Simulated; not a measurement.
### Question
Each is relaxed and computed with DFT-r²SCAN with PAW potentials. Which is the only metal?
A. LiNbO3, R3c (Li on 6a, Nb on 6a, O on 18b)
B. Li4Ge2B, R3m (Pearson symbol hR7)
C. LiMgBN2, I-4m2 (Li on 2d, Mg on 2c, B on 2b, N on 4e)
D. CsGeI3, R3m (Cs on 3a, Ge on 3a, I on 9b)

### Answer
B, Li4Ge2B, R3m (Pearson symbol hR7). Li4Ge2B: metal; LiMgBN2: gap 2.97 eV (indirect); CsGeI3: gap 1.10 eV (direct); LiNbO3: gap 4.00 eV (indirect). Standing as an ambient phase not checked: Li4Ge2B, R3m (Pearson symbol hR7); LiMgBN2, I-4m2 (Li on 2d, Mg on 2c, B on 2b, N on 4e); CsGeI3, R3m (Cs on 3a, Ge on 3a, I on 9b). Perhaps ordered models of mixed-site phases: LiMgBN2, I-4m2 (Li on 2d, Mg on 2c, B on 2b, N on 4e). All cells were relaxed under the symmetry of their starts (and spin orders); stability against distortions was not tested throughout. Rows with no word on spin ran without spin polarisation. Spin–orbit coupling is left out wherever it is not named.

Potentials: the later of the program's two PAW sets.
